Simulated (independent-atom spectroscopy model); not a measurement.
## MgCu₂: X-ray fluorescence

Material: MgCu₂, density 5.811 g/cm³ (from a cell in the Crystallography Open Database). Calculated with the Sherman equation for a thick sample under monochromatic light: primary fluorescence only, ideal detector. Only a fixed set of main lines is modelled (Kα, Kβ; from Sc Lℓ, Lη, Lα, Lβ1-4,6,15, Lγ1-3; from Gd Mα and Mβ, which are rough), and Siegbahn partners within 80 eV are merged at their weighted mean. Lines under 1 keV or 0.3 % are left out.

Input settings:

```yaml
task: "xrf"
elements: ["Mg", "Cu"]
counts: [1, 2]
density: 5.811   # g/cm^3
photon_energy: 40.0   # keV
incidence_angle: 30   # deg
take_off_angle: 60   # deg
```

Conditions: 40 keV photons, incidence 30°, take-off 60° from the surface.

| energy (keV) | assignment | relative intensity | depth (μm) |
| --- | --- | --- | --- |
| 8.041 | Cu Kα1,2 | 100.0 | 26 |
| 8.905 | Cu Kβ1,3 | 17.1 | 33 |

The depth is the 1/e sampling depth of each line in this geometry.

No peak is listed for Mg: its lines are not excited, lie outside the range or fall under the cut.
